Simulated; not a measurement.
HfTe (CsCl type), relaxed and computed with several functionals (plane waves, PAW).

| functional | a (Å) | ΔH_f (eV/atom) | B₀ by P(V) fit (GPa) |
|---|---|---|---|
| r²SCAN | 3.531 | -0.58 | 114 |
| PBEsol | 3.494 | -0.63 | 119 |
| PBE | 3.542 | -0.52 | 107 |

Constructed cells (a structure type filled with these elements, in neither database checked): HfTe, CsCl type. All cells were relaxed under the symmetry of their starts (and spin orders); stability against distortions was not tested throughout. Named crystals with no word on spin ran without spin polarisation. Spin–orbit coupling is left out wherever it is not named.

Potentials: the earlier of the program's two PAW sets. The files were generated under PBE; for other functionals the program regenerates the frozen cores, and for LDA and PBEsol the local potential too.

The program is a plane-wave DFT code.

Formation energies count from the lowest solids of the elements computed at the same level, not from gases.
